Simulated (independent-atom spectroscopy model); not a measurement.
Angle-resolved photoemission from 0.45 nm SnO₂ on InP

Simulated: angle-resolved photoelectron peak ratio of a uniform film on a substrate, with effective attenuation lengths from TPP-2M inelastic mean free paths (nominal band gaps) corrected for elastic scattering by the single-scattering albedo, Dirac-Hartree-Slater cross sections, magic-angle geometry in the dipole approximation. Angles are from the surface normal. Film SnO₂ (6.27 g/cm³) on InP (4.81 g/cm³), photon energy 1486.7 eV, peaks Sn 3d5/2 (film) and In 3d5/2 (substrate).

Attenuation lengths: 1.54 nm for the film peak in the film, 1.59 nm for the substrate peak in the film and 1.98 nm in the substrate.

The ratio is R = R∞·[1 − exp(−d/(L_f cos θ))]/exp(−d/(L_s cos θ)), with L_f and L_s the first two lengths and R∞ = 1.089 the ratio of the bulk signals, which holds the third.

```
emission angle (°)  film/substrate ratio
                 0                 0.366
                10                 0.372
                20                 0.393
                30                 0.432
                40                 0.499
                45                 0.549
                50                 0.617
                55                 0.711
```
